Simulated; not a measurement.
Theory: DFT PBE, scalar-relativistic, plane waves, PAW. Settings: cutoff 420 eV, Γ-centred meshes spaced at most about 0.3 Å⁻¹, and about 0.25 Å⁻¹ or finer for metals (2π included), Gaussian smearing. Collinear spin in cells that started with moments and kept them past the coarse steps, no spin elsewhere.

All energies are static (0 K, no zero-point motion).

Compare these two cells of Mn2B4Mo, each relaxed at this level.

1. (no spin)

```yaml
crystal:
  lattice:
    - [4.26505, 0.00000, 0.00000]
    - [-2.13252, 3.69364, 0.00000]
    - [0.00000, 0.00000, 4.29013]
  atoms:
    - { symbol: Mn, position: [0.33333, 0.66667, 0.14388] }
    - { symbol: Mn, position: [0.66667, 0.33333, 0.85612] }
    - { symbol: B, position: [0.50000, 0.00000, 0.50000] }
    - { symbol: B, position: [0.00000, 0.50000, 0.50000] }
    - { symbol: B, position: [0.50000, 0.50000, 0.50000] }
    - { symbol: B, position: [0.00000, 0.00000, 0.50000] }
    - { symbol: Mo, position: [0.00000, 0.00000, 0.00000] }
```

2. (site moments Mn 0.9 (×2) μB)

```yaml
crystal:
  lattice:
    - [4.84612, 0.00000, 0.00000]
    - [0.00000, 4.84612, 0.00000]
    - [0.00000, 0.00000, 5.11457]
  atoms:
    - { symbol: Mn, position: [0.50000, 0.50000, 0.28104] }
    - { symbol: Mn, position: [0.50000, 0.50000, 0.71896] }
    - { symbol: B, position: [0.69471, 0.69471, 0.00000] }
    - { symbol: B, position: [0.30529, 0.30529, 0.00000] }
    - { symbol: B, position: [0.30529, 0.69471, 0.00000] }
    - { symbol: B, position: [0.69471, 0.30529, 0.00000] }
    - { symbol: Mo, position: [0.00000, 0.00000, 0.00000] }
```

Question: Which form is favoured at zero pressure, and by what margin per atom?

Answer: Cell 1 is lower, by 0.69 eV/atom. Cell 1 has space group P-3m1 (No. 164), 9.7 Å³/atom and no gap on its mesh; cell 2 has space group P4/mmm (No. 123), 17.2 Å³/atom and no gap. Counting B atoms around Mn and Mo (those within 1.25 times the shortest such distance or 1.15 times the sum of covalent radii, 1.27 where that leaves under three), cell 1 has Mn 3, Mo 2 and cell 2 has Mn 4, Mo 4. Cell 2 holds B–B units of three or more atoms (shortest 1.89 Å); in cell 1 the shortest B–B distance is 2.13 Å, near bonding range too. Their magnetic states differ too. The denser one is the lower, and pressure would at first widen the difference. Even the lower one lies +0.75 eV/atom against the reference forms of the elements (uncorrected), so neither is stable at this level. Both come from invented guesses.

The magnetic state reached may not be the lowest. Trial moments died out on the coarse mesh in P-3m1; another magnetic start might hold. Cells relaxed within their symmetry can be saddle points. Some types were kept out of the candidates beforehand, so the set may lack a known form.

Wall times with 7 atoms in the input, where recorded: PBE single point, 28 s; PBE cell relaxation (2 runs), 2.5 to 5.8 min each. They ran on one thread of Intel Xeon Platinum 8259CL (Skylake/Cascade Lake). Launch command: `dft run input.yaml --threads 1 --pin off --max-ram 2560MiB --backend cpu --events-out ev --progress --plain --runs-dir out`. Each time covers all that its run computed. The hosts were shared, and the program was a development build.
